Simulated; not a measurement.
A run. Input:

Input:
```yaml
crystal:
  lattice:
    - [4.5549304239, 0.0, 0.0]
    - [0.0, 4.5561003562, 0.0]
    - [0.0, 0.0, 3.0119704003]
  atoms:
    - { symbol: Mg, position: [0.5, 0.5, 0.5] }
    - { symbol: Mg, position: [0.0, 0.0, 0.0] }
    - { symbol: F, position: [0.802940224, 0.1969854584, 0.5] }
    - { symbol: F, position: [0.197059776, 0.8030145416, 0.5] }
    - { symbol: F, position: [0.302940224, 0.3030145416, 0.0] }
    - { symbol: F, position: [0.697059776, 0.6969854584, 0.0] }
kpoints:
  mp_grid: { grid: [6, 6, 9] }
basis: { xc_grid: 2 }
hamiltonian:
  xc: lda
  pseudopotentials: { kind: paw }
scf:
  occupations: { method: gaussian, width: 0.01 }
relax:
  f_tol: 0.002
  max_steps: 60
  cell: { stress_tol: 0.03 }
output: { eigenvalues: true }
```

Output (shortened):

```
Pseudopotential: Mg, paw, valence charge 10
Pseudopotential: F, paw, valence charge 7
Functional definition: SPW92
Crystal: 6 atoms, lattice volume = 62.507 Å³
Basis set: ecut = 420 eV, 1203 PW (Γ), exchange–correlation on 64×64×48 points (8 copies of the dense FFT grid, shifted against one another)
Bands: 30, of which v1, the nominal top of the filled ones, is band 24 counted from 1 (23 counted from 0)
Symmetry: 8 space group operations
Space group: Pnnm (ITA 58), of the structure as read, at distance tolerance 4.0e-5 Å
k-points: 80 of 324
SCF iter   1: F=—  HF=-6988.757328 eV  |F-HF|=—  |Δ(HF+E_count)|=         —  Δρ=2.18e-2  dr2=2.01e-1  ethr=1.77e-3  ⟨swp⟩=6.2  Hψ=11067  notcnv=0
preconditioner: auto → Resta (q_TF=auto, 2.611 Å⁻¹)
SCF iter   2: F=—  HF=-6988.688114 eV  |F-HF|=—  |Δ(HF+E_count)|=   6.92e-2  Δρ=5.03e-3  dr2=4.68e-3  ethr=4.18e-4  ⟨swp⟩=2.1  Hψ=4246  notcnv=0  defer=141
SCF iter   3: F=—  HF=-6988.685811 eV  |F-HF|=—  |Δ(HF+E_count)|=   2.30e-3  Δρ=2.17e-3  dr2=1.45e-3  ethr=9.75e-6  ⟨swp⟩=2.0  Hψ=4522  notcnv=0  defer=141
SCF iter   4: F=—  HF=-6988.685310 eV  |F-HF|=—  |Δ(HF+E_count)|=   5.01e-4  Δρ=3.43e-4  dr2=4.21e-5  ethr=3.03e-6  ⟨swp⟩=2.7  Hψ=4160  notcnv=0  defer=141
SCF iter   5: F=—  HF=-6988.685306 eV  |F-HF|=—  |Δ(HF+E_count)|=   4.54e-6  Δρ=4.46e-5  dr2=4.48e-7  ethr=8.77e-8  ⟨swp⟩=2.4  Hψ=4056  notcnv=0  defer=141
SCF iter   6: F=-6988.685306 eV  HF=-6988.685306 eV  |F-HF|=4.89e-8  |Δ(HF+E_count)|=   2.06e-7  Δρ=9.02e-6  dr2=2.66e-8  ethr=2.08e-10  ⟨swp⟩=8.2  Hψ=10314  notcnv=0
SCF 1 converged in 6 iterations: F = -6988.685306 eV  dr2 = 2.66e-8
relax step   1: F+E_penalty+E_count = -6988.68530585 eV  Δ(F+E_penalty+E_count) = +0.000e0 eV  max|allowed force component| = 1.537e-4 eV/Å  Δτ_max = 0.0000 Å  P = -0.001 GPa  Ω = 62.507 Å³  (6 SCF iters, dr2 threshold 1.00e-7 eV, accepted)
Crystal: 6 atoms, lattice volume = 62.507 Å³
iter 1 solved again at ethr=7.34e-8 eV; its pass at ethr=3.10e-3 eV (dr2=3.52e-5 eV) is discarded
SCF iter   1: F=—  HF=-6988.685306 eV  |F-HF|=—  |Δ(HF+E_count)|=         —  Δρ=9.38e-6  dr2=2.72e-8  ethr=7.34e-8  ⟨swp⟩=3.1  Hψ=17959  notcnv=0
preconditioner: auto → Resta (q_TF=auto, 2.611 Å⁻¹)
SCF iter   2: F=—  HF=-6988.685306 eV  |F-HF|=—  |Δ(HF+E_count)|=   2.95e-7  Δρ=2.66e-6  dr2=2.91e-9  ethr=5.67e-11  ⟨swp⟩=2.4  Hψ=4325  notcnv=0
SCF iter   3: F=—  HF=-6988.685306 eV  |F-HF|=—  |Δ(HF+E_count)|=   1.40e-9  Δρ=8.35e-7  dr2=5.22e-10  ethr=6.06e-12  ⟨swp⟩=2.9  Hψ=4160  notcnv=0
SCF iter   4: F=—  HF=-6988.685306 eV  |F-HF|=—  |Δ(HF+E_count)|=  5.55e-11  Δρ=4.21e-7  dr2=7.18e-11  ethr=1.09e-12  ⟨swp⟩=2.9  Hψ=4628  notcnv=0
SCF iter   5: F=-6988.685306 eV  HF=-6988.685306 eV  |F-HF|=1.82e-12  |Δ(HF+E_count)|=  1.00e-11  Δρ=7.51e-8  dr2=1.74e-12  ethr=1.00e-12  ⟨swp⟩=5.7  Hψ=9874  notcnv=0
SCF 2 converged in 5 iterations: F = -6988.685306 eV  dr2 = 1.74e-12
relax step   2: F+E_penalty+E_count = -6988.68530587 eV  Δ(F+E_penalty+E_count) = -2.071e-8 eV  max|allowed force component| = 1.505e-4 eV/Å  Δτ_max = 0.0000 Å  P = -0.001 GPa  Ω = 62.507 Å³  stress off target by 7.40e-3 GPa  SCF on the basis re-selected at …
basis re-selected at this cell: Δ(F+E_penalty+E_count) = -2.071e-8 eV, ΔP =  0.000 GPa vs the last step
the relaxation is at rest under the 8 symmetry operations that the run kept from its start: a minimum is not shown …
SCF converged after 5 iterations
Stability not checked: this state was not tested for a lower state beside it, because too few of the mixer's solves of this state at the end of the SCF gave a …
Free energy (F): -6988.685306 eV
Harris-Foulkes:  -6988.685306 eV  (|F-HF|=1.82e-12)
Internal energy: -6988.685306 eV  (E = F + TS)
E sigma→0 (E₀):  -6988.685306 eV
Fermi energy:    6.009625 eV
--- Per-component energies (eV) ---
  E_band       = -809.150069
  E_kinetic    = 982.740542
  E_local      = -5223.913038  (includes V_loc(G=0)·N_el)
  E_nonlocal   = 494.992296
  E_hartree    = 1872.753042
  E_xc         = -373.013995
  E_vxc        = -483.306436  (∫ρ·V_xc dr)
  E_paw        = -1293.249311  (= ΣΔE_a)
  E_vpaw       = -325.177458  (= ΣTr[D̂ρ^β])
  E_aug_tail   = 0.007934  (compensation charges beyond the density's cutoff)
  E_ewald      = -3449.756741
  E_core_change = 0.753966  (= ΣΔE_core)
  E_smearing   =  0.000000  (= −TS)
  E_closure    =  0.000000  (closes the sum)
  Σ components = -6988.685306   (vs F -6988.685306, Δ=0.00e0)
  [band-id]    e_kinetic+e_local+e_nonlocal+2·e_hartree+e_vxc+e_vpaw+e_augmentation_tail = -809.150077   (vs E_band -809.150069, Δ=-8.27e-6)
--- Forces (eV/Å), atoms counted from 1 ---
  atom   1  Mg     0.00000000     0.00000000     0.00000000
  atom   2  Mg     0.00000000     0.00000000     0.00000000
  atom   3  F      0.00012267    -0.00015049     0.00000000
  atom   4  F     -0.00012267     0.00015049     0.00000000
  atom   5  F      0.00012267     0.00015049     0.00000000
  atom   6  F     -0.00012267    -0.00015049     0.00000000
  max |Σ_I F_I| component: 1.08e-19 eV/Å
--- Stress (GPa, compression-positive) ---
        0.003871       0.000000       0.000000
        0.000000      -0.007404       0.000000
        0.000000       0.000000      -0.000496
  P = ⅓ Tr σ = -0.0013 GPa (-0.013 kbar)
--- Band table (eV; the first three rows and the last of 80) ---
  k-point 0: bands = ["-67.3163", "-67.3149", "-34.7800", "-34.7800", "-34.7519", "-34.7519", "-34.7493", "-34.7445", "-18.0994", "-17.1183", "-17.1178", "-17.0493", "-1.8727", "-0.3012", "0.2301", "0.2304", "0.4373", "0.4672", "1.1598", "1.1604", "1.7133", …
  k-point 1: bands = ["-67.3159", "-67.3146", "-34.7782", "-34.7781", "-34.7557", "-34.7518", "-34.7518", "-34.7513", "-18.0451", "-17.1104", "-17.1100", "-17.0541", "-1.7887", "-0.2099", "0.2700", "0.2704", "0.3059", "0.4222", "1.0423", "1.0430", "1.4579", …
  k-point 2: bands = ["-67.3148", "-67.3138", "-34.7733", "-34.7733", "-34.7720", "-34.7685", "-34.7517", "-34.7517", "-17.8951", "-17.0904", "-17.0900", "-17.0784", "-1.5548", "0.0048", "0.0519", "0.2664", "0.3467", "0.3472", "0.7986", "0.7993", "0.8793", …
  k-point 79: bands = ["-67.3126", "-67.3126", "-34.8015", "-34.8015", "-34.7625", "-34.7625", "-34.7536", "-34.7536", "-17.3032", "-17.3032", "-17.1067", "-17.1067", "-1.5267", "-1.5267", "-0.7979", "-0.7979", "0.9144", "0.9144", "0.9964", "0.9964", …
--- Relaxed structure (1 steps of the walk, 1 accepted, 1 SCFs on fresh bases) ---
  F+E_penalty+E_count = -6988.68530587 eV   max|allowed force component| = 1.505e-4 eV/Å   (the final SCF, on the basis selected at the relaxed cell)
  cell:  # Å, volume = 62.5066 Å³
    - [4.5549304239, 0.0, 0.0]
    - [0.0, 4.5561003562, 0.0]
    - [0.0, 0.0, 3.0119704003]
  atoms:
    - { symbol: Mg, position: [0.5, 0.49999999999999994, 0.49999999999999994] }
    - { symbol: Mg, position: [0.0, 0.0, 0.0] }
    - { symbol: F, position: [0.802940224, 0.19698545839999998, 0.49999999999999994] }
    - { symbol: F, position: [0.197059776, 0.8030145415999999, 0.49999999999999994] }
    - { symbol: F, position: [0.302940224, 0.30301454159999996, 0.0] }
    - { symbol: F, position: [0.697059776, 0.6969854583999999, 0.0] }
```

Cost: about 9 core-seconds (a rough figure) on shared cores.

Space group P4_2/mnm (rutile). Symmetry was held in the LDA relaxation. Point labels and valley counts follow the cell and symmetry of the run, lower than the named group.

Potentials: the later of the program's two PAW sets.

The program is a plane-wave DFT code.
